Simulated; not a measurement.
MoAs$_{4}$Si$_{2}$:
```yaml
crystal:
  lattice:
    - [3.61752, 0.00000, 0.00000]
    - [-1.80876, 3.13286, 0.00000]
    - [0.00000, 0.00000, 46.00000]
  atoms:
    - { symbol: As, position: [0.33333, 0.66667, 0.39211] }
    - { symbol: Si, position: [0.66667, 0.33333, 0.41632] }
    - { symbol: As, position: [0.66667, 0.33333, 0.46751] }
    - { symbol: Mo, position: [0.00000, 0.00000, 0.50000] }
    - { symbol: As, position: [0.66667, 0.33333, 0.53249] }
    - { symbol: Si, position: [0.66667, 0.33333, 0.58368] }
    - { symbol: As, position: [0.33333, 0.66667, 0.60789] }
```
Free-standing layer in the xy plane with vacuum along z and no interaction between images.

In-plane strain on the PBE-relaxed layer, atoms relaxed; the unnamed program at the PBE level (PAW). Band edges on the k-mesh, from the upper vacuum level. Strained cells keep their symmetry and size, so buckling under compression is not allowed; words on stability below refer to the unstrained layer.

```
strain x / y (%)  ΔE (meV/atom)  tension xx (N/m)  tension yy (N/m)  thickness (Å)    VBM (eV)    CBM (eV)
----------------  -------------  ----------------  ----------------  -------------  ----------  ----------
-4 / -4                    40.0            -10.64            -10.64          10.13       -4.53       -3.89
-2 / -2                     9.7             -4.97             -4.97          10.03       -4.68       -3.97
-1 / 0               (withheld)        (withheld)        (withheld)     (withheld)  (withheld)  (withheld)
0 / 0                       0.0              0.00              0.00           9.93       -4.83       -4.23
1 / 0                       0.9              1.75              0.52           9.90       -4.87       -4.29
2 / 2                       9.1              4.32              4.32           9.83       -4.97       -4.46
4 / 4                (withheld)        (withheld)        (withheld)     (withheld)  (withheld)  (withheld)
```

Problem. Complete the blanks.

Solution. 
- 4 / 4, ΔE (meV/atom): 35.0
- 4 / 4, tension xx (N/m): 8.04
- 4 / 4, tension yy (N/m): 8.04
- 4 / 4, thickness (Å): 9.75
- 4 / 4, VBM (eV): -4.93
- 4 / 4, CBM (eV): -4.66
- -1 / 0, ΔE (meV/atom): 0.9
- -1 / 0, tension xx (N/m): -1.86
- -1 / 0, tension yy (N/m): -0.52
- -1 / 0, thickness (Å): 9.95
- -1 / 0, VBM (eV): -4.79
- -1 / 0, CBM (eV): -4.17

Space group P-6m2 (MA2Z4 (prismatic core, outer Z over the empty site)-type). The layer was typed in or built on a layer type; whether it exists free-standing was not checked. The PBE relaxation kept the symmetry of its start; whether a distortion lowers the energy is not shown. No spin polarisation was allowed. Spin–orbit coupling is left out wherever it is not named.

Potentials: the later of the program's two PAW sets.

Edges and masses are those of Kohn–Sham bands, whose gap is no quasiparticle gap.
